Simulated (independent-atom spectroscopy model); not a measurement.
Model calculation of the angle-resolved photoelectron peak ratio of a uniform film on a substrate, with effective attenuation lengths from TPP-2M inelastic mean free paths (nominal band gaps) corrected for elastic scattering by the single-scattering albedo, Dirac-Hartree-Slater cross sections, magic-angle geometry in the dipole approximation. Angles are from the surface normal. Film Ru (11.28 g/cm³) on Si (2.33 g/cm³), photon energy 1253.6 eV, peaks Ru 3d5/2 (film) and Si 2s (substrate).

Attenuation lengths: 1.10 nm for the film peak in the film, 1.23 nm for the substrate peak in the film and 2.33 nm in the substrate.

Problem. The model is R = R∞·[1 − exp(−d/(L_f cos θ))]/exp(−d/(L_s cos θ)), with L_f and L_s the lengths of the film and substrate peaks in the film, and R∞ = 5.448 the ratio of the two bulk signals. How thick is the film?

```
emission angle (°)  film/substrate ratio
                 0                  2.10
                10                  2.13
                20                  2.25
                30                  2.48
                40                  2.86
                45                  3.15
                50                  3.54
                55                  4.08
```

Solution. d = 0.37 nm. At normal emission 1 − exp(−d/L_f) = 0.285 and exp(−d/L_s) = 0.740, which gives R ≈ 2.10.
